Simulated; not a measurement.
Input for the program (plane-wave DFT, PAW):

```yaml
crystal:
  lattice:
    - [4.0238587087, 0.23679972, -0.23679972]
    - [0.23679972, 4.0238587087, 0.23679972]
    - [-0.23679972, 0.23679972, 4.0238587087]
  atoms:
    - { symbol: Cu, position: [0.0, 0.5, 0.5] }
    - { symbol: Cu, position: [0.5, 0.0, 0.5] }
    - { symbol: Cu, position: [0.5, 0.5, 0.0] }
    - { symbol: Te, position: [0.0, 0.0, 0.0] }
basis:
  ecutwfc: 420
kpoints:
  mp_grid: { grid: [9, 9, 9] }
hamiltonian:
  xc: pbesol
scf:
  occupations: { method: gaussian, width: 0.1 }
output:
  forces: true
  stress: true
  eigenvalues: true
```

It can be run as
```bash
dft run input.yaml --threads 1 --pin off --backend cpu --events-out ev --progress --plain --runs-dir out  # memory cap (--max-ram) not shown
```

Method: DFT PBEsol, scalar-relativistic, plane waves, PAW.

Abridged output:

```
Pseudopotentials: kind: paw
Pseudopotential: Cu, paw, valence charge 19, recommended cutoff 420 eV (normal)
Pseudopotential: Te, paw, valence charge 16, recommended cutoff 420 eV (normal)
Functional definition: PBEsol
Crystal: 4 atoms, lattice volume = 64.449 Å³
Basis set: ecut = 420 eV, 1255 PW (Γ), exchange–correlation on 54×54×54 points (8 copies of the dense FFT grid, shifted against one another)
Bands: 44, of which v1, the nominal top of the filled ones, is band 37 counted from 1 (36 counted from 0)
Symmetry: 12 space group operations
Space group: R-3m (ITA 166), of the structure as read, at distance tolerance 4.0e-5 Å
k-points: 85 of 729
Initial density: superposition of atomic densities (neutral atoms: chi_scale 0, normalization atom), corrected by the library's trained network
Initial wavefunctions: pseudopotential atomic-orbital guess
Functional: x = pbesol(κ = 0.804, μ = 0.12345679), c = pbesol(β = 0.046)
SCF iter   1: F=—  HF=-26666.937685 eV  |F-HF|=—  |Δ(HF+E_count)|=         —  Δρ=1.33e-2  dr2=6.01e-2  ethr=1.77e-3  ⟨swp⟩=6.6  Hψ=14440  notcnv=0  defer=6
SCF iter   2: F=—  HF=-26666.922766 eV  |F-HF|=—  |Δ(HF+E_count)|=   1.49e-2  Δρ=1.98e-3  dr2=2.71e-3  ethr=8.24e-5  ⟨swp⟩=2.0  Hψ=6214  notcnv=0  defer=124
SCF iter   3: F=—  HF=-26666.921719 eV  |F-HF|=—  |Δ(HF+E_count)|=   1.05e-3  Δρ=1.75e-3  dr2=1.70e-3  ethr=3.71e-6  ⟨swp⟩=2.0  Hψ=5227  notcnv=0  defer=124
SCF iter   4: F=—  HF=-26666.921125 eV  |F-HF|=—  |Δ(HF+E_count)|=   5.94e-4  Δρ=3.54e-4  dr2=1.13e-4  ethr=2.32e-6  ⟨swp⟩=2.2  Hψ=4897  notcnv=0  defer=124
SCF iter   5: F=—  HF=-26666.921122 eV  |F-HF|=—  |Δ(HF+E_count)|=   3.17e-6  Δρ=2.05e-4  dr2=2.85e-5  ethr=1.54e-7  ⟨swp⟩=2.1  Hψ=5298  notcnv=0  defer=124
SCF iter   6: F=—  HF=-26666.921109 eV  |F-HF|=—  |Δ(HF+E_count)|=   1.29e-5  Δρ=2.97e-5  dr2=7.96e-7  ethr=3.91e-8  ⟨swp⟩=2.0  Hψ=4764  notcnv=0  defer=124
SCF iter   7: F=-26666.921109 eV  HF=-26666.921109 eV  |F-HF|=1.60e-8  |Δ(HF+E_count)|=   2.30e-7  Δρ=9.02e-6  dr2=4.30e-8  ethr=1.37e-10  ⟨swp⟩=9.4  Hψ=19009  notcnv=0
SCF 1 converged in 7 iterations: F = -26666.921109 eV  dr2 = 4.30e-8
SCF converged after 7 iterations
Free energy (F): -26666.921109 eV
Harris-Foulkes:  -26666.921109 eV  (|F-HF|=1.60e-8)
Internal energy: -26666.916882 eV  (E = F + TS)
E sigma→0 (E₀):  -26666.918995 eV
Entropy (-TS):   -0.004227 eV (-1.057 meV/atom)
Fermi energy:    14.490402 eV
--- Per-component energies (eV) ---
  E_band       = -1392.479320
  E_kinetic    = 1081.025086
  E_local      = -14466.169988  (includes V_loc(G=0)·N_el)
  E_nonlocal   = 886.620121
  E_hartree    = 6657.075667
  E_xc         = -387.133462
  E_vxc        = -445.974119  (∫ρ·V_xc dr)
  E_paw        = -9481.978305  (= ΣΔE_a)
  E_vpaw       = -1762.147408  (= ΣTr[D̂ρ^β])
  E_aug_tail   = 0.000658  (compensation charges beyond the density's cutoff)
  E_ewald      = -10957.350081
  E_core_change = 0.993422  (= ΣΔE_core)
  E_smearing   = -0.004227  (= −TS)
--- Forces (eV/Å), atoms counted from 1 ---
  atom   1  Cu     0.00000000     0.00000000     0.00000000
  atom   2  Cu     0.00000000     0.00000000     0.00000000
  atom   3  Cu     0.00000000     0.00000000     0.00000000
  atom   4  Te     0.00000000     0.00000000     0.00000000
--- Stress (GPa, compression-positive) ---
       -7.034904      -1.411739       1.411739
       -1.411739      -7.034904      -1.411739
        1.411739      -1.411739      -7.034904
  P = ⅓ Tr σ = -7.0349 GPa (-70.349 kbar)
--- Band table (eV; the first three rows and the last of 85) ---
  k-point 0: bands = ["-97.8336", "-97.8297", "-97.8297", "-55.4194", "-55.4194", "-55.4013", "-55.3577", "-55.3568", "-55.3568", "-55.3450", "-55.3405", "-55.3405", "-23.1799", "-23.1799", "-23.1736", "-23.1736", "-23.1603", "0.8961", "9.6556", "10.5155", "10.5155", "10.7257", "10.7257", "10.7518", "10.8172", "11.4235", "11.4235", "11.5280", "11.5280", "11.9922", "12.1929", "12.1929", "12.2434", "12.4157", "12.4157", "12.6191", "13.3875", "17.3204", "17.3204", "18.8490", "18.8490", "21.0047", "23.0877", "23.7521"]
  k-point 1: bands = ["-97.8334", "-97.8298", "-97.8297", "-55.4193", "-55.4187", "-55.4016", "-55.3574", "-55.3566", "-55.3566", "-55.3453", "-55.3410", "-55.3407", "-23.1799", "-23.1797", "-23.1735", "-23.1733", "-23.1603", "0.9731", "9.3759", "10.1453", "10.5479", "10.5552", "10.6217", "10.7557", "10.9793", "11.1590", "11.4244", "11.5864", "11.9762", "12.0450", "12.1865", "12.1878", "12.2219", "12.4173", "12.4682", "12.6244", "13.8418", "17.3529", "17.3654", "18.7933", "18.9255", "20.6522", "22.5111", "23.9609"]
  k-point 2: bands = ["-97.8332", "-97.8301", "-97.8297", "-55.4189", "-55.4168", "-55.4025", "-55.3572", "-55.3559", "-55.3556", "-55.3465", "-55.3426", "-55.3413", "-23.1800", "-23.1794", "-23.1734", "-23.1725", "-23.1604", "1.1861", "8.3389", "10.1587", "10.2913", "10.3175", "10.7302", "10.8114", "11.1101", "11.1445", "11.4623", "11.6222", "12.0358", "12.0777", "12.1443", "12.1466", "12.2128", "12.4634", "12.7415", "12.9676", "14.3519", "17.2079", "17.4957", "18.3594", "19.7874", "20.5239", "21.2781", "22.5571"]
  k-point 84: bands = ["-97.8318", "-97.8318", "-97.8292", "-55.4252", "-55.4073", "-55.4073", "-55.3634", "-55.3550", "-55.3550", "-55.3425", "-55.3425", "-55.3396", "-23.1803", "-23.1803", "-23.1692", "-23.1692", "-23.1616", "2.5805", "8.9275", "8.9275", "9.1915", "10.2476", "10.2476", "10.6679", "11.1139", "11.4678", "11.4678", "11.6461", "11.6461", "11.9667", "11.9736", "11.9736", "12.1773", "12.3969", "12.3969", "12.5149", "13.1311", "14.5420", "14.5420", "17.4975", "23.3569", "23.3569", "25.3004", "27.4665"]
```

The run converged.

Run time: the PBEsol single point behind this (4 atoms in its input) took 13 s of wall time on one thread (processor not recorded). The program was a development build.
